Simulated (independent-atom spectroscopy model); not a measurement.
Simulated ion backscattering from a thin film (Rutherford cross sections with L'Ecuyer screening, mean atomic weights, no energy loss or resonances); ideal resolution, and atoms about as light as the ion give no peak. Conditions: 2 MeV ⁷Li ions, scattering angle 150°.

Q: Which composition gives this spectrum?

| energy (keV) | relative intensity |
| --- | --- |
| 343 | 2.5 |
| 1033 | 3.5 |
| 1734 | 100.0 |

In this model the signal per atom, relative to the largest, is 0.00822 for the peak at 343, 0.0707 for the peak at 1033, 1.00 for the peak at 1734.

A. Ca₂W₃O₈
B. CaWO₄
C. Ca₃WO₆
D. CaW₂O₆

A: D. Assignments: 343 O, 1033 Ca, 1734 W. Intensity over signal per atom gives O 2.5/0.00822 ≈ 300, Ca 3.5/0.0707 ≈ 50, W 100.0/1.00 ≈ 100, in the ratio 6 : 1 : 2.
